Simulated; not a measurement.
Relaxed-ion elastic tensor of SrTiO₃ (cubic perovskite, Pm-3m) in GPa (Voigt order), DFT-LDA with PAW potentials; density 5.32 g/cm³, 11.46 Å³ per atom.

```
384  111  111  0.0  0.0  0.0
111  384  111  0.0  0.0  0.0
111  111  384  0.0  0.0  0.0
0.0  0.0  0.0  119  0.0  0.0
0.0  0.0  0.0  0.0  119  0.0
0.0  0.0  0.0  0.0  0.0  119
```

Is the crystal mechanically stable?

Yes: the smallest eigenvalue of C is 119 GPa.

Work out the Voigt, Reuss and Hill averages.

K_V = 202, K_R = 202, K_H = 202; G_V = 126, G_R = 125, G_H = 126 GPa.

Give Young's modulus, Poisson's ratio, Pugh's ratio and the universal anisotropy index.

E = 9KG/(3K + G) = 312 GPa; ν = 0.24; K/G = 1.61 (brittle by the Pugh limit of 1.75); A_U = 5G_V/G_R + K_V/K_R − 6 = 0.02.

Estimate the sound speeds and the Debye temperature.

v_l = √((K + 4G/3)/ρ) = 8340 m/s, v_t = √(G/ρ) = 4860 m/s, mean 5390 m/s; Θ = (h/k)(3n/4πV)^(1/3) v_m = 712 K.

Give the Zener ratio and Young's modulus along [100], [110] and [111].

A = 2C44/(C11 − C12) = 0.87; 1/E = S11 − 2(S11 − S12 − S44/2)Γ with Γ = 0, 1/4, 1/3 gives 335, 307, 298 GPa.

Solve the Christoffel equation for the three sound speeds along [100], [110], [111].

Eigenvalues of C_ijkl n_j n_l equal ρv². In km/s, slowest first: [100] 4.73, 4.73, 8.50; [110] 4.73, 5.07, 8.30; [111] 4.96, 4.96, 8.24.

The cell was relaxed with LDA under the symmetry of its start. At this level the phase is dynamically unstable (imaginary phonons). No spin polarisation was allowed.

Potentials: the earlier of the program's two PAW sets. The files were generated under PBE; for other functionals the program regenerates the frozen cores, and for LDA and PBEsol the local potential too.
